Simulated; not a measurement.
ZnS (rock salt, Fm-3m) at seven volumes, plane-wave PAW HSE06, scaled uniformly. One row is withheld.

```json
[
 {"V (Å³/atom)": "14.894", "P (GPa)": "11.08"},
 {"V (Å³/atom)": "15.385", "P (GPa)": "?"},
 {"V (Å³/atom)": "15.876", "P (GPa)": "3.13"},
 {"V (Å³/atom)": "16.367", "P (GPa)": "0.02"},
 {"V (Å³/atom)": "16.858", "P (GPa)": "-2.62"},
 {"V (Å³/atom)": "17.349", "P (GPa)": "-4.88"},
 {"V (Å³/atom)": "17.840", "P (GPa)": "-6.79"}
]
```

Fit the shown pressures and predict the withheld one.

P = (3/2)B₀(x^(7/2) − x^(5/2))[1 + (3/4)(B′ − 4)(x − 1)] with x = (V₀/V)^(2/3). Least squares on the six rows gives V₀ = 16.371 Å³/atom, B₀ = 95.3 GPa, B′ = 4.37. At V = 15.385, x = 1.0423 and P = 6.78 GPa. The run itself gave 6.78 GPa.

This is a known high-pressure phase of the composition, computed here at zero pressure and temperature. The cell was relaxed with HSE06 under the symmetry of its start; whether a distortion lowers the energy is not shown.

Potentials: the later of the program's two PAW sets.
